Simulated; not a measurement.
Input:

Si₂N₂O:
```cif
data_N4O2Si4
_chemical_formula_sum 'Si4 N4 O2'
_space_group_name_H-M_alt 'P 1'
_space_group_IT_number 1
_cell_length_a 5.27055
_cell_length_b 5.27055
_cell_length_c 4.89638
_cell_angle_alpha 90.000
_cell_angle_beta 90.000
_cell_angle_gamma 63.515
loop_
_space_group_symop_operation_xyz
  'x, y, z'
loop_
_atom_site_label
_atom_site_type_symbol
_atom_site_fract_x
_atom_site_fract_y
_atom_site_fract_z
_atom_site_occupancy
Si1 Si 0.02656 0.32740 0.27092 1
Si2 Si 0.97344 0.67260 0.77092 1
Si3 Si 0.67260 0.97344 0.27092 1
Si4 Si 0.32740 0.02656 0.77092 1
N1 N 0.09572 0.34283 0.61515 1
N2 N 0.90428 0.65717 0.11515 1
N3 N 0.65717 0.90428 0.61515 1
N4 N 0.34283 0.09572 0.11515 1
O1 O 0.79005 0.20995 0.22057 1
O2 O 0.20995 0.79005 0.72057 1
```

This is the PBE-relaxed structure.

Q: All from PBE (plane waves, PAW), unless another level is named. Give the band gap.

A: 4.91 eV (direct).

Q: And the formation energy from the elements (no fitted shifts)?

A: -1.60 eV/atom.

Q: Give the valence-band maximum.

A: at Γ.

Space group Cmc2_1. The workflow started from a Materials Project entry (that database holds measured and hypothetical structures alike); the Crystallography Open Database files this formula in space group No. 36, but the cells were not matched. Its standing as an ambient phase is unchecked. The PBE relaxation kept the symmetry of its start; whether a distortion lowers the energy is not shown. The references are the lowest solids computed at this level, not always the standard phases (solids in place of the gases).

Potentials: the earlier of the program's two PAW sets.
